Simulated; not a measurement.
Input:

TiS2:
```
CELL_PARAMETERS angstrom
      3.31481     0.00000     0.00000
     -1.65741     2.87071     0.00000
      0.00000     0.00000     5.44656
ATOMIC_POSITIONS crystal
  Ti 0.00000 0.00000 0.50000
  S  0.33333 0.66667 0.76092
  S  0.66667 0.33333 0.23908
```

This is the LDA-relaxed structure.

### Question
All from plane-wave PAW LDA, unless another level is named. Estimate the electronic character.

### Answer
metallic (no gap).

### Question
What about the formation energy from the elements (no fitted shifts)?

### Answer
-1.40 eV/atom.

### Question
Predict the density of states at the Fermi level.

### Answer
0.20 states/eV per atom (mean over ±0.08 eV).

Space group P-3m1 (CdI2 type). The cell was relaxed with LDA under the symmetry of its start; phonons on a q-mesh show no instability. The run is not spin-polarised. A crystal of weakly bound layers computed without a dispersion correction: the cell and the soft elastic constants depend strongly on that. The references are the lowest solids computed at this level, not always the standard phases.

Potentials: the later of the program's two PAW sets.
